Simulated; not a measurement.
# ZnCd₂S₃ and its competing phases

All numbers below come from an electronic-structure code, DFT PBE, scalar-relativistic, plane waves, PAW. All cells share a 420 eV cutoff and Γ-centred k meshes spaced at most about 0.3 Å⁻¹ (2π included). No spin polarisation.

Formation energies are uncorrected and refer to the elements' standard structures at the same level.

Temperature and zero-point effects are left out. The reference form of S is held partly by dispersion forces, which this level lacks.

The competitors are the elements and 9 reference phases of this chemical system (from databases or known types, among them Cd2S, CdS, CdS2, Zn3Cd, Zn3CdS4, ZnCd3S4, ZnCdS2, ZnS), relaxed at the same level; other known phases may be missing.

The candidate was reached from: Zn and Cd ordered on wurtzite sites.

```cif
data_structure
_symmetry_space_group_name_H-M 'Cmc2_1'
_symmetry_Int_Tables_number 36
_cell_length_a 12.2363
_cell_length_b 7.0661
_cell_length_c 6.6325
_cell_angle_alpha 90.000
_cell_angle_beta 90.000
_cell_angle_gamma 90.000
_cell_volume 573.47
loop_
_atom_site_label
_atom_site_type_symbol
_atom_site_symmetry_multiplicity
_atom_site_Wyckoff_symbol
_atom_site_fract_x
_atom_site_fract_y
_atom_site_fract_z
_atom_site_occupancy
Zn1 Zn 4 a 0.50000 0.66024 0.00356 1
Cd1 Cd 8 b 0.66327 0.17003 0.00414 1
S1 S 8 b 0.65696 0.17672 0.39094 1
S2 S 4 a 0.50000 0.64641 0.36128 1
```

The lowest competing mixture at this composition:

| phase | space group | source | share of atoms | ΔE_f (eV/atom) |
| --- | --- | --- | --- | --- |
| CdS | P6_3mc (No. 186) | COD | 0.6667 | -0.660 |
| ZnS | F-43m (No. 216) | COD | 0.3333 | -0.822 |

Task: What are the hull's energy here, the candidate's formation energy and its margin?

Result: The hull lies at -0.714 eV/atom, the weighted sum of the last column. The candidate has -0.709 eV/atom, which is level with it within the noise. The candidate matches no cell in the subsets of the Crystallography Open Database and the Materials Project at hand. Checks: no imaginary mode at Γ (other wave vectors untested).
